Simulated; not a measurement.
A starting guess for SiGe:

```yaml
crystal:
  lattice:
    - [2.97432, 0.00000, 0.00000]
    - [0.00000, 2.97432, 0.00000]
    - [0.00000, 0.00000, 2.97432]
  atoms:
    - { symbol: Ge, position: [0.00000, 0.00000, 0.00000] }
    - { symbol: Si, position: [0.50000, 0.50000, 0.50000] }
```

Q: What pressure does the unnamed program at the PBE level (PAW) find here?

A: 34.4 GPa.

Q: Cell and atoms are relaxed under the start's symmetry. What changes?

A: The volume grows by 29.2 % and the energy changes by -317 meV/atom; space group Pm-3m. Structure at the end of this first relaxation, on a coarse k-mesh:
```yaml
crystal:
  lattice:
    - [3.23946, 0.00000, 0.00000]
    - [0.00000, 3.23946, 0.00000]
    - [0.00000, 0.00000, 3.23946]
  atoms:
    - { symbol: Ge, position: [0.00000, 0.00000, 0.00000] }
    - { symbol: Si, position: [0.50000, 0.50000, 0.50000] }
```

A made-up cell: these elements were put on the sites of a structure type; neither database checked (COD, Materials Project) lists it. Whether it is the stable phase at ambient conditions was not checked. The cell was relaxed with PBE under the symmetry of its start; whether a distortion lowers the energy is not shown.

Potentials: the later of the program's two PAW sets.
